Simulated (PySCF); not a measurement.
A molecule has these computed properties:

```
Item                                                                                                  Value
-----------------------------------------------------------------------------------------------  ----------
mean static polarisability (r2SCAN/def2-TZVP, PySCF; gas phase, geometry B3LYP-D3(BJ)/def2-SVP)  76.6 bohr³
mean static polarisability (PBE/def2-TZVP, PySCF; gas phase, geometry B3LYP-D3(BJ)/def2-SVP)     78.0 bohr³
dipole moment (r2SCAN/def2-TZVP, PySCF; gas phase, geometry B3LYP-D3(BJ)/def2-SVP)                   1.41 D
highest occupied level (r2SCAN/def2-TZVP, PySCF; gas phase, geometry B3LYP-D3(BJ)/def2-SVP)        -5.77 eV
highest occupied level (PBE/def2-TZVP, PySCF; gas phase, geometry B3LYP-D3(BJ)/def2-SVP)           -5.56 eV
orbital gap (r2SCAN/def2-TZVP, PySCF; gas phase, geometry B3LYP-D3(BJ)/def2-SVP)                    2.82 eV
orbital gap (PBE/def2-TZVP, PySCF; gas phase, geometry B3LYP-D3(BJ)/def2-SVP)                       2.51 eV
dipole moment (PBE/def2-TZVP, PySCF; gas phase, geometry B3LYP-D3(BJ)/def2-SVP)                      1.45 D
```

### Question
Which substance is it?
A) C5H6Se (SMILES C=C1CC=C[Se]1)
B) HAlCl2Se (SMILES [Cl][Al]([Cl])[SeH])
C) C4H4OSe (SMILES C=C1[Se]CC1=O)
D) H2ClFSe2Si (SMILES F[Si](Cl)([SeH])[SeH])

### Answer
C, C4H4OSe (SMILES C=C1[Se]CC1=O). The others differ: H2ClFSe2Si (SMILES F[Si](Cl)([SeH])[SeH]) has orbital gap 4.62 eV (PBE/def2-TZVP, PySCF; gas phase, geometry ωB97X-D3(BJ)/def2-SVP) and orbital gap 5.13 eV (r2SCAN/def2-TZVP, PySCF; gas phase, geometry ωB97X-D3(BJ)/def2-SVP); C5H6Se (SMILES C=C1CC=C[Se]1) has orbital gap 3.46 eV (PBE/def2-TZVP, PySCF; gas phase, geometry PBE-D3(BJ)/def2-SVP) and highest occupied level -4.70 eV (PBE/def2-TZVP, PySCF; gas phase, geometry PBE-D3(BJ)/def2-SVP); HAlCl2Se (SMILES [Cl][Al]([Cl])[SeH]) has orbital gap 4.65 eV (PBE/def2-TZVP, PySCF) and highest occupied level -6.69 eV (PBE/def2-TZVP, PySCF).
